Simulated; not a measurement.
AlPd:
```
CELL_PARAMETERS angstrom
      3.07563     0.00000     0.00000
      0.00000     3.07563     0.00000
      0.00000     0.00000     3.07563
ATOMIC_POSITIONS crystal
  Pd 0.00000 0.00000 0.00000
  Al 0.50000 0.50000 0.50000
```

Relaxed with PBE. Special points in fractions of this cell's reciprocal vectors: Γ (0.000, 0.000, 0.000); X (0.000, 0.500, 0.000); M (0.500, 0.500, 0.000); R (0.500, 0.500, 0.500).

Problem. List the band energies nearest the Fermi level at these points for plane-wave PAW PBE with spin–orbit coupling.

Solution. In eV from the Fermi level; about four levels below and three above (degenerate sets whole), none deeper than 8.9 eV; points with the same levels are listed once.

```csv
k,below,above
Γ,-2.91 -2.91 -2.91 -2.91 -2.63 -2.63,4.20 4.20 4.47 4.47 4.47 4.47
X,-2.66 -2.66 -1.12 -1.12,6.63 6.63 9.01 9.01
M,-2.60 -2.60 -1.93 -1.93,2.02 2.02 2.45 2.45
R,-1.88 -1.88 -1.88 -1.88,1.08 1.08 2.01 2.01
```

Space group Pm-3m (CsCl type). The start of the workflow was typed in or built on a structure type; the Crystallography Open Database copy checked does not list it. Its standing as an ambient phase is unchecked. The PBE relaxation kept the symmetry of its start; its stability against distortions is not shown here. No spin polarisation was allowed.

Potentials: the earlier of the program's two PAW sets.
